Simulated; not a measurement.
Given:

NaCl:
```
CELL_PARAMETERS angstrom
      6.68037     0.00000     0.00000
     -3.34019     5.78537     0.00000
      0.00000     0.00000     6.98529
ATOMIC_POSITIONS crystal
  Na 0.00000 0.66673 0.50000
  Na 0.66673 0.00000 0.50000
  Na 0.33327 0.33327 0.50000
  Na 0.00000 0.33341 0.00000
  Na 0.33341 0.00000 0.00000
  Na 0.66659 0.66659 0.00000
  Cl 0.66667 0.33333 0.25003
  Cl 0.66667 0.33333 0.74997
  Cl 0.33333 0.66667 0.25003
  Cl 0.33333 0.66667 0.74997
  Cl 0.00000 0.00000 0.75005
  Cl 0.00000 0.00000 0.24995
```

This is the PBEsol-relaxed structure.

### Question
All from DFT-PBEsol with PAW potentials, unless another level is named. Predict the Born charges (a third of the trace).

### Answer
Na +1.11, Cl -1.11 e.

### Question
Give the electronic dielectric constant ε∞ (DFPT).

### Answer
2.53 (xx = yy), 2.59 (zz).

Space group P6_3/mmc (NiAs type). The workflow started from a Materials Project entry (that database holds measured and hypothetical structures alike); the Crystallography Open Database copy checked does not list it. It is not the phase usual at ambient conditions (space group No. 225). The PBEsol relaxation kept the symmetry of its start; phonons on a q-mesh show no instability.

Potentials: the earlier of the program's two PAW sets. The files were generated under PBE; for other functionals the program regenerates the frozen cores, and for LDA and PBEsol the local potential too.
